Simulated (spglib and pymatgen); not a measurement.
Li₂NiO₂ structure problem

Consider the following.

```xyz
5
Lattice="3.0900 0.0000 0.0000 -1.5450 2.6760 0.0000 0.0000 0.0000 4.9887" Properties=species:S:1:pos:R:3 pbc="T T T"
Li     0.0000     1.7840     4.2791
Li     1.5450     0.8920     0.7095
Ni     0.0000     0.0000     2.4943
O      1.5450     0.8920     3.6618
O      0.0000     1.7840     1.3268
```

What is the symmetry of this crystal? Give space group, standard cell and sites.

Trigonal, point group -3m, Pearson symbol hP5; the primitive cell holds 5 atoms. Sites, in one of the equivalent choices of origin:

Space group P-3m1 (No. 164); a = b = 3.090 Å, c = 4.989 Å, α = β = 90.00°, γ = 120.00°

```csv
atom,site,symmetry,x,y,z
Li,2d,3m.,0.6667,0.3333,0.1422
Ni,1b,-3m.,0.0000,0.0000,0.5000
O,2d,3m.,0.3333,0.6667,0.2660
```

Coordinates from mp-19308 of the Materials Project (computed, not measured). By spglib and pymatgen, symprec 0.01 Å.
